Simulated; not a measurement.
TlI:
```
TlI
1.0
    4.28538     0.00000     0.00000
    0.00000     4.28538     0.00000
    0.00000     0.00000     4.28538
Tl I
1 1
Direct
  0.00000   0.00000   0.00000
  0.50000   0.50000   0.50000
```

Relaxed with PBE. Special points in fractions of this cell's reciprocal vectors: Γ (0.000, 0.000, 0.000); X (0.000, 0.500, 0.000); M (0.500, 0.500, 0.000); R (0.500, 0.500, 0.500).

List the band energies nearest the valence-band maximum at these points for PBE (plane waves, PAW).

In eV from the valence-band maximum; about four levels below and three above (degenerate sets whole), none deeper than 8.9 eV; points with the same levels are listed once.

```json
[
 {"k": "Γ", "below": "-4.44 -0.83 -0.83 -0.83", "above": "5.91 5.91 6.23 6.23 6.23"},
 {"k": "X", "below": "-5.32 -0.30 -0.30 -0.13", "above": "1.97 4.70 4.70"},
 {"k": "M", "below": "-4.11 -2.49 -2.49 -0.16", "above": "4.64 4.64 5.88"},
 {"k": "R", "below": "-3.46 -1.56 -1.56 -1.56", "above": "1.82 1.82 1.82"}
]
```

Space group Pm-3m (CsCl type). The first step of the workflow began from a Materials Project structure, measured or hypothetical; the Crystallography Open Database files this formula in space group No. 221, but the cells were not matched. Whether it is the stable phase at ambient conditions was not checked. The PBE relaxation kept the symmetry of its start; its stability against distortions is not shown here. Scalar-relativistic: spin–orbit coupling is off unless named, which matters more the heavier the elements.

Potentials: the later of the program's two PAW sets.
